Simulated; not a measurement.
Given:

V:
```xyz
2
Lattice="0.0000 2.8425 2.8425 2.8425 0.0000 2.8425 2.8425 2.8425 0.0000" Properties=species:S:1:pos:R:3 pbc="T T T"
V      0.0000     0.0000     0.0000
V      1.4212     1.4212     1.4212
```
The run is spin-polarised.

This is the r²SCAN-relaxed structure.

Question: All from r²SCAN (plane waves, PAW), unless another level is named. Predict the magnetic order.

Answer: ferromagnetic.

Space group Fd-3m (diamond). The start of the workflow was typed in or built on a structure type; neither database checked (COD, Materials Project) lists it. It is not the phase usual at ambient conditions (space group No. 229). The r²SCAN relaxation kept the symmetry of its start; its stability against distortions is not shown here. Spin order of the final state: ferromagnetic, chosen from 4 collinear starts compared on coarse meshes (ties went to the first, and starts can fall back to one state), not a proven ground state. The program gave a warning on the electronic state, which may not be the lowest.

Potentials: the earlier of the program's two PAW sets. The files were generated under PBE; for other functionals the program regenerates the frozen cores, and for LDA and PBEsol the local potential too.
